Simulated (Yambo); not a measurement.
Excitons in LiPO2H2

```
LiPO2H2
1.0
    4.74692    -2.75588     0.00000
    4.74692     2.75588     0.00000
   -2.11829     0.00000     6.23973
H Li O P
4 2 4 2
Direct
  0.64309   0.04669   0.41565
  0.35691   0.95331   0.58435
  0.95331   0.35691   0.58435
  0.04669   0.64309   0.41565
  0.25030   0.74970   0.00000
  0.74970   0.25030   0.00000
  0.91684   0.91684   0.14430
  0.08316   0.08316   0.85570
  0.64362   0.64362   0.15709
  0.35638   0.35638   0.84291
  0.81046   0.81046   0.27439
  0.18954   0.18954   0.72561
```

The geometry is that of Materials Project entry mp-642650, symmetrised and not relaxed again.

BSE in Yambo on norm-conserving PBEsol (Quantum ESPRESSO, 84 Ry, scalar-relativistic) bands: 4×4×4 mesh, 14 valence and 10 conduction bands, static screening with 82 bands and a 3 Ry block, scissor 3.21 eV, Tamm-Dancoff; field along x.

```
state  energy (eV)  states within 2 meV  relative strength   class    main transitions
-----  -----------  -------------------  -----------------  ------  ------------------
1             6.05                    1             < 0.01    dark  several band pairs
2             6.06                    1             < 0.01    dark  several band pairs
3             6.58                    1             < 0.01    dark  several band pairs
4             6.64                    1             < 0.01    dark  several band pairs
5             6.79                    2               1.00  strong  several band pairs
6             7.07                    1             < 0.01    dark  several band pairs
```

These are vertical excitations (zero momentum); the indirect quasiparticle gap, about 8.43 eV, is smaller than the direct one (8.56 eV on the GW mesh). The direct quasiparticle gap on this mesh is 8.56 eV; counted from there, state 1 is bound by 2.51 eV. On a 2×2×2 mesh the same difference is 2.54 eV.

Spin singlets only. Strengths are relative to the strongest of the lowest states of this run; strong means a line over 3 % of the spectrum's maximum, dark under 0.03 %. Absolute energies carry the error of the G0W0 scissor, whose convergence isn't established; the long-wavelength screening was taken along (1,1,1) although the crystal is anisotropic.

The distance between layers or molecules is the database entry's, not relaxed here. Functionals without dispersion can leave it too large, which widens gaps and weakens the response across layers: the numbers belong to this cell.
